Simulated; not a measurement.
KNiF$_{3}$ (cubic perovskite, Pm-3m) under volume change, the unnamed program at the r²SCAN level (PAW), atoms relaxed at each volume in a cell held cubic.

```
V (Å³/atom)  E − E(relaxed) (meV/atom)  P (GPa)  gap on the k-mesh (eV)
-----------  -------------------------  -------  ----------------------
11.610                            34.7    10.55                    3.34
11.993                            14.5     6.43                    3.31
12.376                             3.4     2.95                    3.28
12.758                             0.0     0.01                    3.25
13.141                             3.0    -2.47                    3.22
13.524                            11.5    -4.56                    3.20
13.907                            24.5    -6.33                    3.17
```

Question: What does a third-order Birch–Murnaghan fit give for V₀, B₀ and B′?

Answer: V₀ = 12.76 Å³/atom, B₀ = 89.7 GPa, B′ = 4.6.

Question: How does the gap respond to pressure near equilibrium?

Answer: dE_g/d ln V ≈ -0.9 eV, so dE_g/dP = −(dE_g/d ln V)/B₀ ≈ 10 meV/GPa (for the gap sampled on this mesh).

The workflow started from an entry of the Crystallography Open Database (COD). Whether it is the stable phase at ambient conditions was not checked. The r²SCAN relaxation kept the symmetry of its start, as lowered by the spin order; whether a distortion lowers the energy is not shown. Magnetic state: antiferromagnetic, chosen from 4 collinear starts compared on coarse meshes (ties went to the first, and starts can fall back to one state), not a proven ground state. Other orbital occupations within this spin state were not tried. No Hubbard U is applied.

Potentials: the later of the program's two PAW sets.
